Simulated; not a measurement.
Mn$_{2}$Nb:
```yaml
crystal:
  lattice:
    - [5.00280, 0.00000, 0.00000]
    - [-2.50140, 4.33255, 0.00000]
    - [0.00000, 0.00000, 7.88947]
  atoms:
    - { symbol: Mn, position: [0.83651, 0.67302, 0.50000] }
    - { symbol: Mn, position: [0.83651, 0.16349, 0.50000] }
    - { symbol: Mn, position: [0.32698, 0.16349, 0.50000] }
    - { symbol: Mn, position: [0.49684, 0.50316, 0.00000] }
    - { symbol: Mn, position: [0.00632, 0.50316, 0.00000] }
    - { symbol: Mn, position: [0.49684, 0.99368, 0.00000] }
    - { symbol: Mn, position: [0.66667, 0.33333, 0.74999] }
    - { symbol: Mn, position: [0.66667, 0.33333, 0.25001] }
    - { symbol: Nb, position: [0.00000, 0.00000, 0.18967] }
    - { symbol: Nb, position: [0.00000, 0.00000, 0.81033] }
    - { symbol: Nb, position: [0.33333, 0.66667, 0.68984] }
    - { symbol: Nb, position: [0.33333, 0.66667, 0.31016] }
```

Relaxed with r²SCAN. The run started spin-polarised and ended ferrimagnetic, with a net moment of 8.6 μB per cell. Special points in fractions of this cell's reciprocal vectors: Γ (0.000, 0.000, 0.000); M (0.500, 0.000, 0.000); K (0.333, 0.333, 0.000); A (0.000, 0.000, 0.500); L (0.500, 0.000, 0.500); H (0.333, 0.333, 0.500).

Task: List the band energies nearest the Fermi level at these points for the unnamed program at the r²SCAN level (PAW).

Result: In eV from the Fermi level; about four levels below and three above (degenerate sets whole), none deeper than 8.9 eV; points with the same levels are listed once.

```tsv
k	below	above
Γ ↑	-0.50 -0.50 -0.30 -0.14 -0.01	0.29 0.29 0.52 0.52
M ↑	-0.34 -0.17 -0.06 -0.02	0.32 0.39 0.57
K ↑	-0.91 -0.91 -0.30 -0.30 -0.08	0.05 0.06 0.85
A ↑	-0.67 -0.67 -0.67 -0.67 -0.37 -0.37	0.29 0.29 0.43
L ↑	-0.41 -0.41 -0.27 -0.27	0.17 0.18 0.32 0.32
H ↑	-0.38 -0.38 -0.07 -0.07	0.12 0.13 0.15 0.15
Γ ↓	-0.41 -0.41 -0.35 -0.35 -0.19	0.67 0.71 0.71
M ↓	-0.61 -0.59 -0.52 -0.28	0.08 0.51 0.54
K ↓	-0.89 -0.72 -0.47 -0.46	0.18 0.18 0.26 0.26
A ↓	-0.91 -0.91 -0.91 -0.91 -0.02 -0.02	0.18 0.18 0.18 0.18
L ↓	-0.08 -0.08 -0.02 -0.02	0.49 0.49 0.88 0.88
H ↓	-0.72 -0.72 -0.39 -0.38	0.00 0.01 0.12 0.12
```

Space group P6_3/mmc. The workflow started from a Materials Project entry (that database holds measured and hypothetical structures alike); the Crystallography Open Database copy checked does not list it. Whether it is the stable phase at ambient conditions was not checked. The r²SCAN relaxation kept the symmetry of its start, as lowered by the spin order; whether a distortion lowers the energy is not shown. Spin order of the final state: ferrimagnetic, chosen from 3 collinear starts compared on coarse meshes (ties went to the first, and starts can fall back to one state), not a proven ground state. Other orbital occupations within this spin state were not tried. Point labels and valley counts follow the cell and symmetry of the run, lower than the named group. Spin–orbit coupling is left out wherever it is not named.

Potentials: the later of the program's two PAW sets.
